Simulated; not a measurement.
Total density of states per atom from PBEsol (plane waves, PAW), in 0.25 eV bins, energy from the Fermi level:

(E (eV), states/eV/atom): (-7.85, 0.00); (-7.60, 0.00); (-7.35, 0.00); (-7.10, 0.00); (-6.85, 0.02); (-6.60, 0.15); (-6.35, 0.47); (-6.10, 0.84); (-5.85, 0.40); (-5.60, 0.51); (-5.35, 0.34); (-5.10, 0.28); (-4.85, 0.20); (-4.60, 0.16); (-4.35, 0.13); (-4.10, 0.11); (-3.85, 0.11); (-3.60, 0.33); (-3.35, 0.71); (-3.10, 0.59); (-2.85, 0.67); (-2.60, 0.78); (-2.35, 0.83); (-2.10, 0.85); (-1.85, 0.71); (-1.60, 0.65); (-1.35, 0.64); (-1.10, 0.52); (-0.85, 0.54); (-0.60, 0.27); (-0.35, 0.16); (-0.10, 0.03); (0.15, 0.00); (0.40, 0.00); (0.65, 0.01); (0.90, 0.05); (1.15, 0.13); (1.40, 0.24); (1.65, 0.40); (1.90, 0.58); (2.15, 0.82); (2.40, 0.79); (2.65, 0.61); (2.90, 0.59); (3.15, 0.36); (3.40, 0.41); (3.65, 0.51); (3.90, 0.66); (4.15, 0.78); (4.40, 0.86); (4.65, 0.63)

**Question.** Pick the material that matches.
(A) Rb2LiInCl6, Fm-3m (Rb on 8c, Li on 4b, In on 4a, Cl on 24e)
(B) Ga2Pt, fluorite or antifluorite type
(C) AlAs, wurtzite
(D) InGaAs2, P-4m2 (In on 1d, Ga on 1b, As on 2g)

**Answer.** D, InGaAs2, P-4m2 (In on 1d, Ga on 1b, As on 2g). Within 0.5 eV of the Fermi level: As 4p 82 %, In 5p 10 %. Projections are on Löwdin-orthogonalised atomic valence shells; empty p or d shells of many metals are not among them.

The workflow started from a Materials Project entry (that database holds measured and hypothetical structures alike); the Crystallography Open Database copy checked does not list it. With In and Ga taken as one species the cell has the higher symmetry F-43m, so it may be an ordered model of a mixed-site phase. Its standing as an ambient phase is unchecked. The cell was relaxed with PBEsol under the symmetry of its start; whether a distortion lowers the energy is not shown. Spin–orbit coupling is left out wherever it is not named.

Potentials: the later of the program's two PAW sets.
